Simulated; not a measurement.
The relaxed structure here is a generated cell of Ru: the first start was made by placing the elements on the sites of a structure type, and the end was not matched to a known phase here, so it may be hypothetical. Known forms of Ru include space group No. 194.

The end point of a relaxation of Ru. Space group Cmc2₁ (No. 36). Calculation: PBE (plane waves to 420 eV, PAW, scalar-relativistic).

```xyz
4
Lattice="1.3343 -4.3365 0.0000 1.3343 4.3365 0.0000 0.0000 0.0000 4.9700" Properties=species:S:1:pos:R:3 pbc="T T T"
Ru     1.3343     0.0043     1.9141
Ru     1.3343    -0.0043     4.3991
Ru     1.3343     2.3585     3.0558
Ru     1.3343    -2.3585     0.5709
```

* **Volume per atom**: 14.38 Å³
* **Band gap**: zero (metallic)
* **Density of states at the Fermi level**: about 1.3 states/eV/atom (0.05 eV Fermi–Dirac broadening, 18×18×10 k-mesh)
* **Shortest distances**: Ru–Ru 2.48 Å
* **k-mesh**: 18×18×10

Band energies at high-symmetry points (eV from the Fermi level; labels of this space group; no spin-orbit coupling), from −5 eV up to 1.0 eV:

```csv
point,energies
Γ,-4.85 -4.45 -3.93 -3.41 -2.91 -2.61 -2.43 -2.34 -2.16 -1.77 -1.52 -0.65 -0.56
Y,-4.16 -3.42 -2.76 -2.48 -2.33 -2.06 -1.51 -1.35 -0.85 -0.53 0.08 0.10
C0,-4.72 -4.69 -4.05 -3.70 -3.47 -2.77 -2.54 -2.28 -1.54 -0.61 -0.36 0.48 0.62
Σ0,-4.72 -4.69 -4.05 -3.70 -3.47 -2.77 -2.54 -2.28 -1.54 -0.61 -0.36 0.48 0.62
Z,-4.79 -4.79 -3.95 -3.95 -3.58 -3.58 -2.55 -2.55 -2.05 -2.05 -1.56 -1.56 -1.13 -1.13 -0.36 -0.36 0.53 0.53
A0,-4.78 -4.78 -4.36 -4.36 -3.37 -3.37 -2.48 -2.48 -2.16 -2.16 -0.64 -0.64 0.17 0.17 0.93 0.93
E0,-4.78 -4.78 -4.36 -4.36 -3.37 -3.37 -2.48 -2.48 -2.16 -2.16 -0.64 -0.64 0.17 0.17 0.93 0.93
T,-4.66 -4.66 -2.86 -2.86 -2.55 -2.55 -2.18 -2.18 -1.82 -1.82 -0.34 -0.34 -0.11 -0.11
```

No spin polarisation in the result.

The run could not lose the symmetry of its start: the end is stationary, and may be a saddle point rather than a minimum.

It was reached from a disturbed copy of a P6₃/mmc (No. 194) cell (AFLOW prototype A_hP4_194_f (as in C)), against which it lies -0.79 eV/atom.
